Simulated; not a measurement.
Si:
```cif
data_Si2
_chemical_formula_sum 'Si2'
_space_group_name_H-M_alt 'P 1'
_space_group_IT_number 1
_cell_length_a 3.84213
_cell_length_b 3.84213
_cell_length_c 3.84213
_cell_angle_alpha 60.000
_cell_angle_beta 60.000
_cell_angle_gamma 60.000
loop_
_space_group_symop_operation_xyz
  'x, y, z'
loop_
_atom_site_label
_atom_site_type_symbol
_atom_site_fract_x
_atom_site_fract_y
_atom_site_fract_z
_atom_site_occupancy
Si1 Si 0.75000 0.75000 0.75000 1
Si2 Si 0.50000 0.50000 0.50000 1
```

Relaxed with PBEsol.

**Question.** Which orbitals make up the states near the band edges in DFT-PBEsol with PAW potentials?

**Answer.** Top 1 eV of the valence band: Si 3p 96 %. Bottom 1 eV of the conduction band: Si 3p 57 %, Si 3s 26 %, outside the projected shells 17 %. Projections are on Löwdin-orthogonalised atomic valence shells; empty p or d shells of many metals are not among them.

**Question.** Tabulate the density of states.

**Answer.** States/eV per cell of 2 atoms, in 0.25 eV bins, energy from the valence-band maximum.

```csv
E (eV),total,Si 3p,Si 3s
-7.85,0.03,0.01,0.02
-7.60,0.06,0.03,0.04
-7.35,0.34,0.14,0.20
-7.10,0.51,0.22,0.29
-6.85,1.27,0.70,0.56
-6.60,1.06,0.59,0.46
-6.35,0.72,0.40,0.31
-6.10,0.58,0.32,0.25
-5.85,0.48,0.27,0.21
-5.60,0.42,0.24,0.18
-5.35,0.36,0.21,0.15
-5.10,0.31,0.18,0.13
-4.85,0.28,0.16,0.11
-4.60,0.24,0.15,0.09
-4.35,0.50,0.41,0.08
-4.10,1.22,1.11,0.11
-3.85,1.05,0.93,0.11
-3.60,1.00,0.89,0.10
-3.35,1.07,0.96,0.10
-3.10,1.22,1.12,0.09
-2.85,1.49,1.39,0.09
-2.60,1.46,1.37,0.08
-2.35,1.40,1.32,0.06
-2.10,1.32,1.25,0.06
-1.85,1.28,1.22,0.05
-1.60,1.23,1.18,0.03
-1.35,1.16,1.12,0.02
-1.10,0.79,0.76,0.02
-0.85,0.52,0.50,0.01
-0.60,0.38,0.36,0.01
-0.35,0.22,0.21,0.00
-0.10,0.06,0.06,0.00
0.15,0.00,0.00,0.00
0.40,0.00,0.00,0.00
0.65,0.13,0.07,0.04
0.90,0.31,0.18,0.09
1.15,0.50,0.28,0.13
1.40,0.61,0.36,0.14
1.65,0.78,0.45,0.19
1.90,1.08,0.61,0.28
2.15,1.60,0.90,0.44
2.40,1.83,1.09,0.44
2.65,1.24,0.75,0.24
2.90,1.01,0.62,0.16
3.15,1.15,0.76,0.12
3.40,1.98,1.34,0.20
3.65,1.98,1.22,0.24
3.90,1.54,0.96,0.17
4.15,1.14,0.72,0.10
4.40,1.18,0.72,0.11
4.65,1.11,0.61,0.15
4.90,1.20,0.64,0.16
5.15,1.22,0.65,0.15
```

Space group Fd-3m (diamond). The cell was relaxed with PBEsol under the symmetry of its start.

Potentials: the earlier of the program's two PAW sets. The files were generated under PBE; for other functionals the program regenerates the frozen cores, and for LDA and PBEsol the local potential too.
